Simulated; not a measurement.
A starting guess for ZnGaNO:

```
CELL_PARAMETERS angstrom
      3.21950     0.00000     0.00000
     -1.60975     2.78817     0.00000
      0.00000     0.00000     5.19582
ATOMIC_POSITIONS crystal
  Ga 0.33333 0.66667 0.00000
  N  0.33333 0.66667 0.37739
  Zn 0.66667 0.33333 0.49657
  O  0.66667 0.33333 0.87918
```

Task: What pressure and largest force component does r²SCAN in a plane-wave PAW code find here?

Result: 1.9 GPa and 2.64 eV/Å.

Task: Cell and atoms are relaxed under the start's symmetry. What changes?

Result: The volume grows by 2.9 % and the energy changes by -77 meV/atom; space group P3m1. Structure at the end of this first relaxation, on a coarse k-mesh:
```
CELL_PARAMETERS angstrom
      3.24434     0.00000     0.00000
     -1.62217     2.80968     0.00000
      0.00000     0.00000     5.26464
ATOMIC_POSITIONS crystal
  Ga 0.33333 0.66667 0.02211
  N  0.33333 0.66667 0.37112
  Zn 0.66667 0.33333 0.47169
  O  0.66667 0.33333 0.88822
```

The start of the workflow was typed in or built on a structure type; the Crystallography Open Database copy checked does not list it. Whether it is the stable phase at ambient conditions was not checked. The cell was relaxed with r²SCAN under the symmetry of its start; its stability against distortions is not shown here.

Potentials: the later of the program's two PAW sets.
